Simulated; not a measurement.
SnS (rock salt)

```
CELL_PARAMETERS angstrom
      0.00000     5.69341     5.69341
      2.84671     2.84671     5.69341
      2.84671     2.84671     0.00000
ATOMIC_POSITIONS crystal
  Sn 0.00000 0.50000 0.50000
  Sn 0.50000 0.50000 0.50000
  S  0.00000 0.00000 0.00000
  S  0.50000 0.00000 0.00000
```

The atoms are displaced by Q × the pattern below, of wave vector X = (0.5, 0.5, 0.0), at fixed cell (Q in Å). By its forces on this mesh it is no single normal mode but a mixture. (q is in reciprocal vectors of the primitive cell; the cell shown is doubled to hold the pattern.)

```json
[
 {"atom": "Sn1", "x": "0.000", "y": "0.000", "z": "0.748"},
 {"atom": "Sn2", "x": "0.000", "y": "0.000", "z": "-0.748"},
 {"atom": "S3", "x": "0.000", "y": "0.000", "z": "-1.000"},
 {"atom": "S4", "x": "0.000", "y": "0.000", "z": "1.000"}
]
```

These are LDA (plane waves to 420 eV, PAW, scalar-relativistic) values and carry that method's errors. k mesh 10×10×10 (Γ-centred), Fermi-Dirac smearing 0.05 eV. E stands for the smeared free energy. SnS was relaxed with its symmetry unable to fall. This is one of several known forms of SnS; the measured ambient cells at hand have space group No. 62. The zero of ΔE is the undisplaced structure.

```csv
Q (Å),ΔE (meV/cell)
-0.180,97.1
-0.150,withheld
-0.120,25.7
-0.090,10.8
-0.060,3.6
-0.030,0.7
0.000,0.0
0.030,0.7
0.060,3.6
0.090,10.8
0.120,25.7
0.150,withheld
0.180,97.1
```

Task: Fit an even polynomial form (powers 2, 4) to the given rows and predict ΔE at Q = -0.150.

Result: Least squares on the 11 given rows: ΔE = (796.1)·Q² + (67950)·Q⁴, in meV/cell with Q in Å; root-mean-square residual 0.10 meV/cell. At -0.150 the fit gives 52.3 meV/cell; the calculation gives 52.7 meV/cell, so the interpolation is off by -0.4 (-0.8 %). The quadratic term alone would give 17.9 meV/cell.

(A displaced cell: forces are minus the slopes of the energy, force constants its curvatures, and phonons follow from these.)
